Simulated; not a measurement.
Input:

Input:
```yaml
crystal:
  lattice:
    - [-4.4180563906, 4.4180563906, 2.160178903]
    - [4.4180563906, -4.4180563906, 2.160178903]
    - [4.4180563906, 4.4180563906, -2.160178903]
  atoms:
    - { symbol: Ni, position: [0.9915344366, 0.658589967, 0.6018386088] }
    - { symbol: Ni, position: [0.341410033, 0.9432486418, 0.3329444696] }
    - { symbol: Ni, position: [0.0567513582, 0.3896958278, 0.3981613912] }
    - { symbol: Ni, position: [0.6103041722, 0.0084655634, 0.6670555304] }
    - { symbol: Ni, position: [0.0246546932, 0.076661083, 0.6111666966] }
    - { symbol: Ni, position: [0.923338917, 0.5345056135, 0.9479936102] }
    - { symbol: Ni, position: [0.4654943865, 0.4134879967, 0.3888333034] }
    - { symbol: Ni, position: [0.5865120033, 0.9753453068, 0.0520063898] }
    - { symbol: Ni, position: [0.6464655284, 0.6818455405, 0.811084353] }
    - { symbol: Ni, position: [0.3181544595, 0.1292388125, 0.964619988] }
    - { symbol: Ni, position: [0.8707611875, 0.8353811755, 0.188915647] }
    - { symbol: Ni, position: [0.1646188245, 0.3535344716, 0.035380012] }
    - { symbol: P, position: [0.4718157975, 0.2346664224, 0.6662257245] }
    - { symbol: P, position: [0.7653335776, 0.4315593021, 0.2371493751] }
    - { symbol: P, position: [0.5684406979, 0.805590073, 0.3337742755] }
    - { symbol: P, position: [0.194409927, 0.5281842025, 0.7628506249] }
kpoints:
  mp_grid: { grid: [11, 11, 11] }
basis: { xc_grid: 2 }
hamiltonian:
  xc: pbesol
  pseudopotentials: { kind: paw }
scf:
  occupations: { method: gaussian, width: 0.05 }
relax:
  f_tol: 0.002
  max_steps: 60
  cell: { stress_tol: 0.03 }
output: { eigenvalues: true }
```

Output (shortened):

```
Pseudopotential: Ni, paw, valence charge 18
Pseudopotential: P, paw, valence charge 5
Functional definition: PBEsol
Crystal: 16 atoms, lattice volume = 168.660 Å³
Basis set: ecut = 420 eV, 3291 PW (Γ), exchange–correlation on 90×90×90 points (8 copies of the dense FFT grid, shifted against one another)
Bands: 142, of which v1, the nominal top of the filled ones, is band 118 counted from 1 (117 counted from 0)
Symmetry: 4 space group operations
Space group: I-4 (ITA 82), of the structure as read, at distance tolerance 5.5e-5 Å
k-points: 186 of 1331 (time reversal used)
SCF 1 converged in 9 iterations: F = -72628.070959 eV  dr2 = 9.07e-9
relax step   1: F+E_penalty+E_count = -72628.07095867 eV  Δ(F+E_penalty+E_count) = +0.000e0 eV  max|allowed force component| = 5.727e-3 eV/Å  Δτ_max = 0.0000 Å  P = -0.019 GPa  Ω = 168.660 Å³  (9 SCF iters, dr2 threshold 1.00e-7 eV, accepted)
Crystal: 16 atoms, lattice volume = 168.650 Å³
Basis set: ecut = 420 eV, 3283 PW (Γ), exchange–correlation on 90×90×90 points (8 copies of the dense FFT grid, shifted against one another)
SCF 2 converged in 6 iterations: F = -72628.070989 eV  dr2 = 4.38e-10
relax step   2: F+E_penalty+E_count = -72628.07098866 eV  Δ(F+E_penalty+E_count) = -2.999e-5 eV  max|allowed force component| = 4.052e-3 eV/Å  Δτ_max = 0.0003 Å  P = -0.007 GPa  Ω = 168.650 Å³  energy of the carried Pulay correction = +4.015e-6 eV  (6 SCF …
Crystal: 16 atoms, lattice volume = 168.656 Å³
SCF 3 converged in 6 iterations: F = -72628.071029 eV  dr2 = 2.52e-9
relax step   3: F+E_penalty+E_count = -72628.07102883 eV  Δ(F+E_penalty+E_count) = -4.017e-5 eV  max|allowed force component| = 1.550e-3 eV/Å  Δτ_max = 0.0010 Å  P = -0.017 GPa  Ω = 168.656 Å³  energy of the carried Pulay correction = +1.583e-6 eV  (6 SCF …
Crystal: 16 atoms, lattice volume = 168.656 Å³
SCF 4 converged in 9 iterations: F = -72628.071025 eV  dr2 = 7.17e-15
relax step   4: F+E_penalty+E_count = -72628.07102513 eV  Δ(F+E_penalty+E_count) = +3.703e-6 eV  max|allowed force component| = 1.545e-3 eV/Å  Δτ_max = 0.0000 Å  P = -0.017 GPa  Ω = 168.656 Å³  stress off target by 1.77e-2 GPa  SCF on the basis re-selected at …
SCF converged after 9 iterations
Stability not checked: this state was not tested for a lower state beside it, because too few of the mixer's solves of this state at the end of the SCF gave a …
Free energy (F): -72628.071025 eV
Harris-Foulkes:  -72628.071025 eV  (|F-HF|=2.91e-11)
Internal energy: -72628.061190 eV  (E = F + TS)
E sigma→0 (E₀):  -72628.066107 eV
Entropy (-TS):   -0.009835 eV (-0.615 meV/atom)
Fermi energy:    18.277291 eV
--- Per-component energies (eV) ---
  E_band       = -3217.710017
  E_kinetic    = 3730.330997
  E_local      = -44635.811000  (includes V_loc(G=0)·N_el)
  E_nonlocal   = 7801.805485
  E_hartree    = 18916.683539
  E_xc         = -1276.356384
  E_vxc        = -1579.398368  (∫ρ·V_xc dr)
  E_paw        = -21386.055406  (= ΣΔE_a)
  E_vpaw       = -6368.009983  (= ΣTr[D̂ρ^β])
  E_aug_tail   = 0.005790  (compensation charges beyond the density's cutoff)
  E_ewald      = -35781.216062
  E_core_change = 2.551850  (= ΣΔE_core)
  E_smearing   = -0.009835  (= −TS)
  E_closure    =  0.000000  (closes the sum)
  Σ components = -72628.071025   (vs F -72628.071025, Δ=0.00e0)
--- Forces (eV/Å), atoms counted from 1 ---
  atom   1  Ni    -0.00039369    -0.00015642     0.00076004
  atom   2  Ni    -0.00015642     0.00039369    -0.00076004
  atom   3  Ni     0.00039369     0.00015642     0.00076004
  atom   4  Ni     0.00015642    -0.00039369    -0.00076004
  atom   5  Ni     0.00091738    -0.00041293     0.00058034
  atom   6  Ni    -0.00041293    -0.00091738    -0.00058034
  atom   7  Ni    -0.00091738     0.00041293     0.00058034
  atom   8  Ni     0.00041293     0.00091738    -0.00058034
  atom   9  Ni    -0.00053537     0.00154476    -0.00104748
  atom  10  Ni     0.00154476     0.00053537     0.00104748
  atom  11  Ni     0.00053537    -0.00154476    -0.00104748
  atom  12  Ni    -0.00154476    -0.00053537     0.00104748
  atom  13  P     -0.00011019    -0.00098207    -0.00032696
  atom  14  P     -0.00098207     0.00011019     0.00032696
  atom  15  P      0.00011019     0.00098207    -0.00032696
  atom  16  P      0.00098207    -0.00011019     0.00032696
  max |Σ_I F_I| component: 1.42e-16 eV/Å
--- Stress (GPa, compression-positive) ---
       -0.017736       0.000000       0.000000
        0.000000      -0.017736       0.000000
        0.000000       0.000000      -0.016590
  P = ⅓ Tr σ = -0.0174 GPa (-0.174 kbar)
--- Band table (eV; the first three rows and the last of 186) ---
  k-point 0: bands = ["-84.9820", "-84.9745", "-84.9707", "-84.9707", "-84.7563", "-84.7563", "-84.7515", "-84.7515", "-84.5360", "-84.5304", "-84.5244", "-84.5244", "-45.6923", "-45.6560", "-45.6560", "-45.6356", "-45.5529", "-45.5487", "-45.5487", …
  k-point 1: bands = ["-84.9820", "-84.9745", "-84.9707", "-84.9707", "-84.7563", "-84.7563", "-84.7515", "-84.7515", "-84.5360", "-84.5304", "-84.5244", "-84.5244", "-45.6922", "-45.6562", "-45.6560", "-45.6356", "-45.5536", "-45.5487", "-45.5479", …
  k-point 2: bands = ["-84.9820", "-84.9745", "-84.9708", "-84.9707", "-84.7563", "-84.7563", "-84.7515", "-84.7515", "-84.5360", "-84.5304", "-84.5244", "-84.5244", "-45.6918", "-45.6567", "-45.6558", "-45.6358", "-45.5549", "-45.5487", "-45.5462", …
  k-point 185: bands = ["-84.9818", "-84.9745", "-84.9708", "-84.9708", "-84.7563", "-84.7563", "-84.7516", "-84.7514", "-84.5362", "-84.5305", "-84.5243", "-84.5243", "-45.6890", "-45.6575", "-45.6575", "-45.6376", "-45.5598", "-45.5414", "-45.5401", …
--- Relaxed structure (3 steps of the walk, 3 accepted, 1 SCFs on fresh bases) ---
  F+E_penalty+E_count = -72628.07102513 eV   max|allowed force component| = 1.545e-3 eV/Å   (the final SCF, on the basis selected at the relaxed cell)
  cell:  # Å, volume = 168.6561 Å³
    - [-4.416519382820376, 4.416519382820376, 2.1616316871103742]
    - [4.416519382820376, -4.416519382820376, 2.1616316871103742]
    - [4.416519382820376, 4.416519382820376, -2.1616316871103742]
  atoms:
    - { symbol: Ni, position: [0.9915880233476899, 0.6587674978177631, 0.6018616258385818] }
    - { symbol: Ni, position: [0.34123250218223683, 0.9430941280208185, 0.3328205255299265] }
    - { symbol: Ni, position: [0.05690587197918143, 0.38972639750910804, 0.39813837416141823] }
    - { symbol: Ni, position: [0.6102736024908921, 0.008411976652310152, 0.6671794744700735] }
    - { symbol: Ni, position: [0.024720444384822182, 0.07674378006003202, 0.6113522879172624] }
    - { symbol: Ni, position: [0.9232562199399681, 0.5346085078572306, 0.9479766643247901] }
    - { symbol: Ni, position: [0.4653914921427694, 0.41336815646755976, 0.3886477120827375] }
    - { symbol: Ni, position: [0.5866318435324405, 0.9752795556151779, 0.05202333567520975] }
    - { symbol: Ni, position: [0.6465755212988452, 0.681950300847604, 0.8109297576549559] }
    - { symbol: Ni, position: [0.31804969915239584, 0.12897945680735196, 0.9646252204512411] }
    - { symbol: Ni, position: [0.8710205431926481, 0.8356457636438893, 0.189070242345044] }
    - { symbol: Ni, position: [0.16435423635611074, 0.3534244787011548, 0.03537477954875877] }
    - { symbol: P, position: [0.4717772982649709, 0.234632805457247, 0.666140973261928] }
    - { symbol: P, position: [0.7653671945427529, 0.4315081678046811, 0.23714449280772384] }
    - { symbol: P, position: [0.5684918321953192, 0.8056363250030429, 0.3338590267380719] }
    - { symbol: P, position: [0.19436367499695714, 0.5282227017350288, 0.762855507192276] }
```

Cost: very roughly 25 core-minutes on shared cores.

The first step of the workflow began from a Materials Project structure, measured or hypothetical; the Crystallography Open Database files this formula in space group No. 82, but the cells were not matched. Its standing as an ambient phase is unchecked. The PBEsol relaxation kept the symmetry of its start; whether a distortion lowers the energy is not shown. The run is not spin-polarised.

Potentials: the later of the program's two PAW sets.

The program is a plane-wave DFT code.
